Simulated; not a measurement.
Te₂W in space group P6_3/mmc (No. 194; Te on 4f, W on 2c), plane-wave PAW PBE, all energies at zero smearing, with the estimated change up to a 700 eV cutoff added, with one set of potentials and settings (totals compare only within such a set). Cell of 6 atoms (4 Te, 2 W): -48689.898 eV.

```csv
element,reference phase,E (eV/atom)
Te,"P3_221, 3 atoms in the cell",-6979.9590
W,"Im-3m, 1 atoms in the cell",-10384.8193
```

Formation energy per atom, worked out: (-48689.898 − 4×(-6979.9590) − 2×(-10384.8193))/6 = -0.070 eV/atom (-7 kJ per mol of atoms), at 0 K, without zero-point energy or fitted corrections.

The workflow started from a Materials Project entry (that database holds measured and hypothetical structures alike); the Crystallography Open Database copy checked does not list it. COD files the formula under space group No. 31, so this cell is another polymorph or a model. Its standing as an ambient phase is unchecked. Symmetry was held in the PBE relaxation; its stability against distortions is not shown here. No spin polarisation was allowed. A crystal of weakly bound layers computed without a dispersion correction: the cell and the soft elastic constants depend strongly on that. The references are the lowest solids computed at this level, not always the standard phases. Spin–orbit coupling is left out wherever it is not named.

Potentials: the later of the program's two PAW sets.
